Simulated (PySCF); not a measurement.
# BiBr2+ (SMILES [Br][Bi+][Br]): values from several kinds of calculation

```
quantity                         value                    level  conditions
--------------------------  ----------  -----------------------  ----------
highest occupied level       -13.35 eV  B3LYP/def2-TZVPD, PySCF         [1]
highest occupied level       -12.40 eV    PBE/def2-TZVPD, PySCF         [1]
mean static polarisability  82.3 bohr³  B3LYP/def2-TZVPD, PySCF         [1]
mean static polarisability  83.4 bohr³    PBE/def2-TZVPD, PySCF         [1]
orbital gap                    3.28 eV  B3LYP/def2-TZVPD, PySCF         [1]
orbital gap                    1.99 eV    PBE/def2-TZVPD, PySCF         [1]
```

[1] gas phase, geometry B3LYP-D3(BJ)/def2-SVP.

Read each number with its level of theory.
